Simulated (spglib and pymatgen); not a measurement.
## RbSrCO3F structure problem

```
CELL_PARAMETERS angstrom
      5.37484     0.00000     0.00000
     -2.68742     4.65475     0.00000
      0.00000     0.00000     4.86527
ATOMIC_POSITIONS crystal
  Rb 0.66667 0.33333 0.00000
  Sr 0.00000 0.00000 0.50000
  C  0.33333 0.66667 0.50000
  O  0.47335 0.94670 0.50000
  O  0.47335 0.52665 0.50000
  O  0.05330 0.52665 0.50000
  F  0.00000 0.00000 0.00000
```

Q: Give the reciprocal lattice vectors (with 2π) and the volume of the Brillouin zone.

A: rows in 1/Å:
```
1.1690  0.6749  0.0000
0.0000  1.3498  0.0000
0.0000  0.0000  1.2914
```

Zone volume 2.038 Å⁻³.

Q: Reduce the Γ-centred 12×12×10 Monkhorst–Pack mesh by symmetry and time reversal: how many points are left?

A: 114 of 1440.

Q: Which high-symmetry points and path would a band plot use?

A: One answer among several that fit: the path of Hinuma et al. (seekpath, lattice type hP2): Γ–M, M–K, K–Γ, Γ–A, A–L, L–H, H–A, L–M, H–K.

```tsv
point	k1	k2	k3
Γ	0.0000	0.0000	0.0000
M	0.5000	0.0000	0.0000
K	0.3333	0.3333	0.0000
A	0.0000	0.0000	0.5000
L	0.5000	0.0000	0.5000
H	0.3333	0.3333	0.5000
```

Structure: Materials Project mp-863745, relaxed with DFT. Worked out with spglib and pymatgen to 0.01 Å.
